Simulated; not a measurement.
The relaxed structure here is a generated cell of Si2W: the first start was made by placing the elements on the sites of a structure type, and the end was not matched to a known phase here, so it may be hypothetical. Known forms of Si2W include space group No. 139.

One stationary structure of Si2W. Level of theory: PBEsol (plane waves to 420 eV, PAW, scalar-relativistic).

```xyz
6
Lattice="-2.9809 2.9809 2.5644 2.9809 -2.9809 2.5644 2.9809 2.9809 -2.5644" Properties=species:S:1:pos:R:3 pbc="T T T"
Si     0.8401     3.8210     0.0000
Si     0.8401     2.1408     2.5644
Si     2.1408     0.8401     0.0000
Si     2.1408    -0.8401     2.5644
W      0.0000     0.0000     1.2822
W      0.0000     0.0000     3.8467
```

Problem. Find the space group and the Wyckoff positions (tolerance 0.01 Å).

Solution. Space group I4/mcm (No. 140); a = 5.962 Å, b = 5.962 Å, c = 5.129 Å, α = 90.00°, β = 90.00°, γ = 90.00°

| atom | site | symmetry | x | y | z |
|---|---|---|---|---|---|
| Si | 8h | m.2m | 0.3591 | 0.1409 | 0.0000 |
| W | 4a | 422 | 0.0000 | 0.0000 | 0.2500 |

This is the AFLOW prototype A2B_tI12_140_h_a (C16, as in Al2Cu).

Problem. Give the shortest distances between elements (the closest pairs, up to four, under 3.6 Å).

Solution. Si–Si 2.38 Å; W–W 2.56 Å; Si–W 2.63 Å.

```json
{
 "volume_per_atom": "15.19 Å³",
 "density": "8.75 g/cm³",
 "band_gap": "no gap (metallic)",
 "Density of states at the Fermi level": "about 0.15 states/eV/atom (0.05 eV Fermi–Dirac broadening, 12×12×12 k-mesh)"
}
```

No spin polarisation in the result.

The run could not lose the symmetry of its start: the end is stationary, and may be a saddle point rather than a minimum.
